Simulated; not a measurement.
CdSiN2:
```cif
data_Cd3N6Si3
_chemical_formula_sum 'Cd3 Si3 N6'
_space_group_name_H-M_alt 'R-3m :H'
_space_group_IT_number 166
_space_group_name_Hall '-R 3 2"'
_cell_length_a 2.89777
_cell_length_b 2.89777
_cell_length_c 16.42916
_cell_angle_alpha 90.000
_cell_angle_beta 90.000
_cell_angle_gamma 120.000
loop_
_atom_site_label
_atom_site_type_symbol
_atom_site_symmetry_multiplicity
_atom_site_Wyckoff_symbol
_atom_site_fract_x
_atom_site_fract_y
_atom_site_fract_z
_atom_site_occupancy
Cd1 Cd 3 a 0.00000 0.00000 0.00000 1
Si1 Si 3 b 0.00000 0.00000 0.50000 1
N1 N 6 c 0.00000 0.00000 0.22614 1
```
(The calculation used a cell of 4 atoms; values per cell refer to that cell.)

This is the r²SCAN-relaxed structure.

All from r²SCAN (plane waves, PAW), unless another level is named. Give the Bader charges.

Cd +1.03, Si +3.10, N -2.06 e.

The start of the workflow was typed in or built on a structure type; neither database checked (COD, Materials Project) lists it. Its standing as an ambient phase is unchecked. The r²SCAN relaxation kept the symmetry of its start; whether a distortion lowers the energy is not shown.

Potentials: the earlier of the program's two PAW sets. The files were generated under PBE; for other functionals the program regenerates the frozen cores, and for LDA and PBEsol the local potential too.
